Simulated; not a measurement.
SrTe (rock salt, Fm-3m) at seven volumes, the unnamed program at the r²SCAN level (PAW), scaled uniformly. One row is withheld.

```
V (Å³/atom)  P (GPa)
-----------  -------
34.301          4.02
35.432          2.47
36.563          1.14
37.694          0.00
38.824         -0.97
39.955             ?
41.086         -2.51
```

### Question
Fit the shown pressures and predict the withheld one.

### Answer
P = (3/2)B₀(x^(7/2) − x^(5/2))[1 + (3/4)(B′ − 4)(x − 1)] with x = (V₀/V)^(2/3). Least squares on the six rows gives V₀ = 37.697 Å³/atom, B₀ = 34.9 GPa, B′ = 4.20. At V = 39.955, x = 0.9620 and P = -1.80 GPa. The run itself gave -1.80 GPa.

The r²SCAN relaxation kept the symmetry of its start. Spin–orbit coupling is left out wherever it is not named.

Potentials: the later of the program's two PAW sets.
